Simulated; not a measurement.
BN in space group P6_222 (No. 180; B on 3d, N on 3c) at seven volumes, PBE+D3(BJ) in a plane-wave PAW code, shape and atoms relaxed at each. One row is withheld.

```
V (Å³/atom)  P (GPa)  gap on the k-mesh (eV)
-----------  -------  ----------------------
5.130          43.27                    3.83
5.299          26.71                    3.79
5.468          12.40                    3.75
5.637           0.00                    3.72
5.806         -10.73                    3.68
5.975         -20.03                    3.64
6.144              ?                       ?
```

Q: Fit the shown pressures and predict the withheld one.

A: P = (3/2)B₀(x^(7/2) − x^(5/2))[1 + (3/4)(B′ − 4)(x − 1)] with x = (V₀/V)^(2/3). Least squares on the six rows gives V₀ = 5.637 Å³/atom, B₀ = 384 GPa, B′ = 3.78. At V = 6.144, x = 0.9442 and P = -28.10 GPa. The run itself gave -28.08 GPa.

Q: Do the same for the gap.

A: A parabola in y = ln(V/V₀) gives E_g = 3.72 + (-1.2)y + (-1)y² eV; at y = 0.0861 that is 3.60 eV. The run gave 3.60 eV.

The start of the workflow was typed in or built on a structure type; neither database checked (COD, Materials Project) lists it. It is none of the well-known phases of BN: hexagonal (space group No. 194), cubic (No. 216) or wurtzite (No. 186). The cell was relaxed with PBE+D3(BJ) under the symmetry of its start; whether a distortion lowers the energy is not shown.

Potentials: the later of the program's two PAW sets.
